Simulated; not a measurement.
Each is relaxed and computed with DFT-PBE with PAW potentials. Which is the only one with a gap?
A. SnGe, P-6m2 (Sn on 1a, Ge on 1f)
B. SnGe3, P-4m2 (Ge on 2g, Ge on 1a, Sn on 1c)
C. SiSn, CsCl type
D. ZnSnN2, R-3m (Zn on 3a, Sn on 3b, N on 6c)

D, ZnSnN2, R-3m (Zn on 3a, Sn on 3b, N on 6c). ZnSnN2: gap 0.45 eV (indirect); SiSn: metal; SnGe: metal; SnGe3: metal. Constructed cells (a structure type filled with these elements, in neither database checked): SiSn, CsCl type; SnGe, P-6m2 (Sn on 1a, Ge on 1f). Typed or built starts, not in the databases checked: ZnSnN2, R-3m (Zn on 3a, Sn on 3b, N on 6c); SnGe3, P-4m2 (Ge on 2g, Ge on 1a, Sn on 1c). All cells were relaxed under the symmetry of their starts (and spin orders); stability against distortions was not tested throughout. Spin–orbit coupling is left out wherever it is not named.

Potentials: the earlier of the program's two PAW sets.
